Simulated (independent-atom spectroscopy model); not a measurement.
Calculated thin-foil intensities (RBEB ionisation, xraylib yields and rates) for an ideal detector. Only a fixed set of main lines is modelled (Kα, Kβ; from Sc Lℓ, Lη, Lα, Lβ1-4,6,15, Lγ1-3; from Gd Mα and Mβ, which are rough), and Siegbahn partners within 80 eV are merged at their weighted mean. Lines under 0.5 % are left out. Conditions: 60 keV beam, spectrum up to 20 keV.

**Question.** Every element of the compound shows at least one peak. Which elements are present, and in what ratio?

```csv
energy (keV),relative intensity
1.254,15.5
1.686,3.9
1.762,1.5
1.922,100.0
1.996,42.5
2.035,0.61
2.068,6.3
2.078,0.51
2.347,0.86
14.933,33.9
16.734,5.5
17.013,0.75
```

In this model the signal per atom, relative to the largest, is 0.775 for the peak at 1.254, 1.00 for the peak at 1.922.

**Answer.** Y₅Mg. Assignments: 1.254 Mg Kα1,2, 1.686 Y Lℓ, 1.762 Y Lη, 1.922 Y Lα1,2, 1.996 Y Lβ1, 2.035 Y Lβ6, 2.068 Y Lβ3,4, 2.078 Y Lβ2,15, 2.347 Y Lγ2,3, 14.933 Y Kα1,2, 16.734 Y Kβ1,3, 17.013 Y Kβ2. Intensity over signal per atom gives Mg 15.5/0.775 ≈ 20, Y 100.0/1.00 ≈ 100, in the ratio 1 : 5.
